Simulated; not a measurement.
La2O under compression: one row to predict

It was reached by relaxing an invented guess, and it needn't be the stable form of this composition.

Theory: DFT PBE, scalar-relativistic, plane waves, PAW. Settings of the last relaxation (3-atom cell): 420 eV, 10×10×8 k points, Gaussian smearing of 0.10 eV, no spin polarisation.

```xyz
3
Lattice="3.6775 0.0000 0.0000 0.0000 3.6775 0.0000 0.0000 0.0000 5.1504" Properties=species:S:1:pos:R:3 pbc="T T T"
La    1.8388    1.8388    2.5752
La    0.0000    0.0000    0.0000
O     0.0000    0.0000    2.5752
```

The cell was set to several volumes, with shape and atoms relaxed at each where symmetry leaves them free. Pressure is positive in compression, and energies count from the lowest row. No row has a gap on its mesh.

| row | V (Å³/atom) | P (GPa) | ΔE (meV/atom) |
| --- | --- | --- | --- |
| 1 | 20.432 | 11.75 | 91.4 |
| 2 | 21.129 | ? | ? |
| 3 | 21.825 | 4.99 | 20.3 |
| 4 | 22.522 | 2.31 | 4.8 |
| 5 | 23.218 | 0.00 | 0.0 |
| 6 | 23.915 | -1.96 | 4.5 |
| 7 | 24.612 | -3.65 | 17.0 |
| 8 | 25.540 | -5.34 | 43.3 |

Problem. Find B = −V·ΔP/ΔV from rows 4 and 6 and from rows 1 and 3, and from the two its slope B′ and its value B0 at zero pressure.

Solution. Rows 4 and 6 give −(22.522 + 23.915)/2 × (-1.96 − (2.31))/(23.915 − 22.522) = 71.2 GPa at a mean pressure of 0.18 GPa. Rows 1 and 3 give −(20.432 + 21.825)/2 × (4.99 − (11.75))/(21.825 − 20.432) = 102.5 GPa at a mean pressure of 8.37 GPa. So B′ = (102.5 − 71.2)/(8.37 − (0.18)) = 3.82 and B0 = 71.2 − 3.82 × (0.18) = 70.5 GPa. A third-order Birch–Murnaghan fit to all the energies gives B0 = 70.3 GPa and B′ = 4.3.

Problem. Estimate the pressure and energy of row 2.

Solution. From row 5, V0 = 23.218 × (1 + (0.00)/70.5) = 23.218 Å³/atom. Murnaghan's form P = (B0/B′)·[(V0/V)^B′ − 1] gives (70.5/3.82) × [(23.218/21.129)^3.82 − 1] = 8.00 GPa; the computed pressure is 8.11 GPa, so the estimate is off by -0.11 GPa. The work of compression from row 3, with the mean of the two pressures, gives ΔE = 20.3 + (8.00 + 4.99)/2 × (21.825 − 21.129)/160.2 × 1000 = 48.5 meV/atom (1 eV/Å³ = 160.2 GPa); the computed value is 48.6 meV/atom.

All volumes keep the k mesh of the relaxed cell. A later test with randomly moved atoms came back to the same energy, though modes that don't fit the test's cell weren't probed.

Cost: 9 of the runs behind this (inputs of 3 atoms; 1 unconverged or failed) lasted 7.8 to 54 s of wall time each (median 11 s), on one thread of Intel Xeon 6975P-C (Granite Rapids). Of these: PBE fixed-volume relaxation (7 runs), 7.8 to 46 s each; PBE cell relaxation, 31 s. Launch command: `dft run input.yaml --threads 1 --pin off --max-ram 2560MiB --backend cpu --events-out ev --progress --plain --runs-dir out`. Each time covers all that its run computed. The hosts were shared with other jobs. The program was a development build.
